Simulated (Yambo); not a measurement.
Yambo run on Pb2SeS (space group P4/mmm, No. 123). The wavefunctions are norm-conserving PBE (stringent potentials; Quantum ESPRESSO, 104 Ry, no spin-orbit coupling) ones on a 2×2×2 mesh (37 occupied bands); a = b = 4.240 Å, c = 6.019 Å, α = β = γ = 90.00°.

Yambo input:

```
rim_cut
HF_and_locXC
RandQpts= 1000000
RandGvec= 1 Ry
EXXRLvcs= 104 Ry
VXCRLvcs= 416 Ry
% QPkrange
 1 | 1 | 37 | 38 |
 4 | 4 | 37 | 38 |
 5 | 5 | 37 | 38 |
 6 | 6 | 37 | 38 |
%
```

k points by index: 1 = Γ, 4 = R, 5 = M, 6 = A.

The o-*.hf file then holds:

```
#    K-point    Band    Eo [eV]    Ehf [eV]    Vxc [eV]    Vnlxc [eV]
#
    1    37    -2.133330    -4.772094    -13.08358    -15.72235
    1    38    3.656210    7.739653    -8.575073    -4.491630
    4    37    0.000000    -1.518198    -14.51865    -16.03685
    4    38    0.155426    3.812419    -9.849755    -6.192762
    5    37    -3.389514    -6.661533    -11.72873    -15.00075
    5    38    3.646556    7.648959    -8.572000    -4.569597
    6    37    -0.885865    -3.057564    -14.58029    -16.75199
    6    38    1.929639    6.129826    -10.92764    -6.727458
```
Exchange alone, without screening.

Geometry relaxed with PBEsol.

The structure is a Materials Project entry; no match was found in the copy of COD used, and its stability was not checked.
